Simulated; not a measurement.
Input:

Input:
```yaml
crystal:
  lattice:
    - [0.0, 8.6788504835, -2.6978434111]
    - [0.0, 8.6788504835, 2.6978434111]
    - [7.2372964026, 0.0, 0.0]
  atoms:
    - { symbol: Na, position: [0.2754047673, 0.0637555515, 0.75] }
    - { symbol: Na, position: [0.9362444485, 0.7245952327, 0.25] }
    - { symbol: Nb, position: [0.1172487053, 0.651828881, 0.75] }
    - { symbol: Nb, position: [0.348171119, 0.8827512947, 0.25] }
    - { symbol: Cu, position: [0.2493121664, 0.7506878336, 0.0] }
    - { symbol: Cu, position: [0.2493121664, 0.7506878336, 0.5] }
    - { symbol: Cu, position: [0.6259557657, 0.1589078018, 0.75] }
    - { symbol: Cu, position: [0.8410921982, 0.3740442343, 0.25] }
    - { symbol: S, position: [0.7532735623, 0.8136419206, 0.75] }
    - { symbol: S, position: [0.1863580794, 0.2467264377, 0.25] }
    - { symbol: S, position: [0.3774029229, 0.406992692, 0.0039817408] }
    - { symbol: S, position: [0.593007308, 0.6225970771, 0.9960182592] }
    - { symbol: S, position: [0.3774029229, 0.406992692, 0.4960182592] }
    - { symbol: S, position: [0.593007308, 0.6225970771, 0.5039817408] }
    - { symbol: S, position: [0.9965985707, 0.011972011, 0.25] }
    - { symbol: S, position: [0.988027989, 0.0034014293, 0.75] }
kpoints:
  mp_grid: { grid: [6, 6, 4] }
basis: { xc_grid: 2 }
hamiltonian:
  xc: lda
  pseudopotentials: { kind: paw }
scf:
  occupations: { method: gaussian, width: 0.01 }
relax:
  f_tol: 0.002
  max_steps: 60
  cell: { stress_tol: 0.008 }
output: { eigenvalues: true }
```

Output (shortened):

```
Pseudopotential: Na, paw, valence charge 9
Pseudopotential: Nb, paw, valence charge 13
Pseudopotential: Cu, paw, valence charge 19
Pseudopotential: S, paw, valence charge 6
Functional definition: SPW92
Crystal: 16 atoms, lattice volume = 338.911 Å³
Basis set: ecut = 420 eV, 6613 PW (Γ), exchange–correlation on 128×128×100 points (8 copies of the dense FFT grid, shifted against one another)
Bands: 101, of which v1, the nominal top of the filled ones, is band 84 counted from 1 (83 counted from 0)
Symmetry: 4 space group operations
Space group: Ama2 (ITA 40), of the structure as read, at distance tolerance 7.0e-5 Å
k-points: 39 of 144 (time reversal used)
SCF 1 converged in 11 iterations: F = -45009.474288 eV  dr2 = 8.85e-8
relax step   1: F+E_penalty+E_count = -45009.47428826 eV  Δ(F+E_penalty+E_count) = +0.000e0 eV  max|allowed force component| = 9.062e-3 eV/Å  Δτ_max = 0.0000 Å  P = -0.016 GPa  Ω = 338.911 Å³  (11 SCF iters, dr2 threshold 1.00e-7 eV, accepted)
Crystal: 16 atoms, lattice volume = 338.703 Å³
SCF 2 converged in 9 iterations: F = -45009.474366 eV  dr2 = 1.14e-9
relax step   2: F+E_penalty+E_count = -45009.47436622 eV  Δ(F+E_penalty+E_count) = -7.796e-5 eV  max|allowed force component| = 7.476e-3 eV/Å  Δτ_max = 0.0019 Å  P = +0.001 GPa  Ω = 338.703 Å³  energy of the carried Pulay correction = +3.369e-5 eV  (9 SCF …
Crystal: 16 atoms, lattice volume = 338.532 Å³
Basis set: ecut = 420 eV, 6605 PW (Γ), exchange–correlation on 128×128×100 points (8 copies of the dense FFT grid, shifted against one another)
SCF 3 converged in 9 iterations: F = -45009.474430 eV  dr2 = 9.73e-10
relax step   3: F+E_penalty+E_count = -45009.47443047 eV  Δ(F+E_penalty+E_count) = -6.426e-5 eV  max|allowed force component| = 3.288e-3 eV/Å  Δτ_max = 0.0040 Å  P = +0.006 GPa  Ω = 338.532 Å³  energy of the carried Pulay correction = +6.150e-5 eV  (9 SCF …
Crystal: 16 atoms, lattice volume = 338.457 Å³
SCF 4 converged in 10 iterations: F = -45009.474453 eV  dr2 = 3.42e-10
relax step   4: F+E_penalty+E_count = -45009.47445315 eV  Δ(F+E_penalty+E_count) = -2.268e-5 eV  max|allowed force component| = 2.384e-3 eV/Å  Δτ_max = 0.0043 Å  P = -0.001 GPa  Ω = 338.457 Å³  energy of the carried Pulay correction = +7.376e-5 eV  (10 SCF …
Crystal: 16 atoms, lattice volume = 338.394 Å³
SCF 5 converged in 9 iterations: F = -45009.474464 eV  dr2 = 3.42e-10
relax step   5: F+E_penalty+E_count = -45009.47446438 eV  Δ(F+E_penalty+E_count) = -1.123e-5 eV  max|allowed force component| = 1.388e-3 eV/Å  Δτ_max = 0.0011 Å  P = +0.001 GPa  Ω = 338.394 Å³  energy of the carried Pulay correction = +8.404e-5 eV  (9 SCF …
Crystal: 16 atoms, lattice volume = 338.394 Å³
SCF 6 converged in 8 iterations: F = -45009.474395 eV  dr2 = 9.40e-13
relax step   6: F+E_penalty+E_count = -45009.47439478 eV  Δ(F+E_penalty+E_count) = +6.960e-5 eV  max|allowed force component| = 1.390e-3 eV/Å  Δτ_max = 0.0000 Å  P = +0.000 GPa  Ω = 338.394 Å³  stress off target by 4.42e-3 GPa  SCF on the basis re-selected at …
SCF converged after 8 iterations
Stability not checked: this state was not tested for a lower state beside it, because too few of the mixer's solves of this state at the end of the SCF gave a …
Free energy (F): -45009.474395 eV
Harris-Foulkes:  -45009.474395 eV  (|F-HF|=1.46e-11)
Internal energy: -45009.474395 eV  (E = F + TS)
E sigma→0 (E₀):  -45009.474395 eV
Fermi energy:    7.180381 eV
--- Per-component energies (eV) ---
  E_band       = -3024.921381
  E_kinetic    = 3100.066829
  E_local      = -35050.689288  (includes V_loc(G=0)·N_el)
  E_nonlocal   = 2301.224720
  E_hartree    = 15239.544248
  E_xc         = -1554.055803
  E_vxc        = -1691.847712  (∫ρ·V_xc dr)
  E_paw        = -17347.637031  (= ΣΔE_a)
  E_vpaw       = -2162.765135  (= ΣTr[D̂ρ^β])
  E_aug_tail   = 0.000781  (compensation charges beyond the density's cutoff)
  E_ewald      = -11702.086240
  E_core_change = 4.157389  (= ΣΔE_core)
  E_smearing   =  0.000000  (= −TS)
  E_closure    = 0.000000  (closes the sum)
  Σ components = -45009.474395   (vs F -45009.474395, Δ=0.00e0)
--- Forces (eV/Å), atoms counted from 1 ---
  atom   1  Na     0.00000000    -0.00047802    -0.00019933
  atom   2  Na     0.00000000     0.00047802    -0.00019933
  atom   3  Nb     0.00000000    -0.00047075    -0.00067251
  atom   4  Nb     0.00000000     0.00047075    -0.00067251
  atom   5  Cu     0.00000000     0.00000000    -0.00000307
  atom   6  Cu     0.00000000     0.00000000    -0.00000307
  atom   7  Cu     0.00000000     0.00139035     0.00008968
  atom   8  Cu     0.00000000    -0.00139035     0.00008968
  atom   9  S      0.00000000    -0.00080647     0.00016896
  atom  10  S      0.00000000     0.00080647     0.00016896
  atom  11  S      0.00000198    -0.00077667     0.00039410
  atom  12  S     -0.00000198     0.00077667     0.00039410
  atom  13  S     -0.00000198    -0.00077667     0.00039410
  atom  14  S      0.00000198     0.00077667     0.00039410
  atom  15  S      0.00000000    -0.00018743    -0.00017160
  atom  16  S      0.00000000     0.00018743    -0.00017160
  max |Σ_I F_I| component: 6.40e-7 eV/Å
--- Stress (GPa, compression-positive) ---
       -0.001820       0.000000       0.000000
        0.000000       0.004416       0.000000
        0.000000       0.000000      -0.001106
  P = ⅓ Tr σ = 0.0005 GPa (0.005 kbar)
--- Band table (eV; the first three rows and the last of 39) ---
  k-point 0: bands = ["-105.1788", "-105.1788", "-105.1022", "-105.1022", "-63.0840", "-63.0838", "-63.0215", "-63.0215", "-62.9732", "-62.9728", "-62.9565", "-62.9564", "-62.8873", "-62.8873", "-62.8776", "-62.8776", "-48.4292", "-48.4290", "-45.0603", …
  k-point 1: bands = ["-105.1788", "-105.1788", "-105.1022", "-105.1022", "-63.0840", "-63.0838", "-63.0215", "-63.0215", "-62.9732", "-62.9728", "-62.9565", "-62.9564", "-62.8873", "-62.8873", "-62.8776", "-62.8775", "-48.4292", "-48.4290", "-45.0603", …
  k-point 2: bands = ["-105.1788", "-105.1788", "-105.1022", "-105.1022", "-63.0839", "-63.0839", "-63.0215", "-63.0215", "-62.9730", "-62.9730", "-62.9564", "-62.9564", "-62.8873", "-62.8873", "-62.8776", "-62.8776", "-48.4291", "-48.4291", "-45.0603", …
  k-point 38: bands = ["-105.1788", "-105.1788", "-105.1022", "-105.1022", "-63.0839", "-63.0839", "-63.0215", "-63.0215", "-62.9730", "-62.9730", "-62.9564", "-62.9564", "-62.8873", "-62.8873", "-62.8776", "-62.8776", "-48.4291", "-48.4291", "-45.0603", …
--- Relaxed structure (5 steps of the walk, 5 accepted, 1 SCFs on fresh bases) ---
  F+E_penalty+E_count = -45009.47439478 eV   max|allowed force component| = 1.390e-3 eV/Å   (the final SCF, on the basis selected at the relaxed cell)
  cell:  # Å, volume = 338.3939 Å³
    - [0.0, 8.669216976856454, -2.697285679237733]
    - [0.0, 8.669216976856454, 2.697285679237733]
    - [7.235786276178507, 0.0, 0.0]
  atoms:
    - { symbol: Na, position: [0.2736201466756318, 0.06581076984174129, 0.7499999999999999] }
    - { symbol: Na, position: [0.9341892301582587, 0.7263798533243683, 0.25] }
    - { symbol: Nb, position: [0.11732771833522948, 0.6516196359250286, 0.7499999999999999] }
    - { symbol: Nb, position: [0.3483803640749715, 0.8826722816647706, 0.25] }
    - { symbol: Cu, position: [0.25006587154427234, 0.7499341284557277, 0.0] }
    - { symbol: Cu, position: [0.25006587154427234, 0.7499341284557277, 0.5] }
    - { symbol: Cu, position: [0.6260749547543061, 0.15870423938829398, 0.7499999999999999] }
    - { symbol: Cu, position: [0.8412957606117061, 0.3739250452456938, 0.25] }
    - { symbol: S, position: [0.7532211399336346, 0.8133175642539194, 0.7499999999999999] }
    - { symbol: S, position: [0.18668243574608054, 0.24677886006636532, 0.25] }
    - { symbol: S, position: [0.37743775189832596, 0.4066108823436435, 0.004019735282602327] }
    - { symbol: S, position: [0.5933891176563564, 0.6225622481016739, 0.9959802647173976] }
    - { symbol: S, position: [0.37743775189832596, 0.4066108823436435, 0.4959802647173977] }
    - { symbol: S, position: [0.5933891176563564, 0.6225622481016739, 0.5040197352826022] }
    - { symbol: S, position: [0.996812274607797, 0.011569507095525455, 0.25] }
    - { symbol: S, position: [0.9884304929044746, 0.0031877253922030224, 0.7499999999999999] }
```

Cost: around 15 core-minutes (rough) on shared cores.

The first step of the workflow began from a Materials Project structure, measured or hypothetical; the Crystallography Open Database files this formula in space group No. 40, but the cells were not matched. Its standing as an ambient phase is unchecked. The cell was relaxed with LDA under the symmetry of its start; whether a distortion lowers the energy is not shown. The run is not spin-polarised. Scalar-relativistic: spin–orbit coupling is off unless named, which matters more the heavier the elements.

Potentials: the later of the program's two PAW sets.

The program is a plane-wave DFT code.
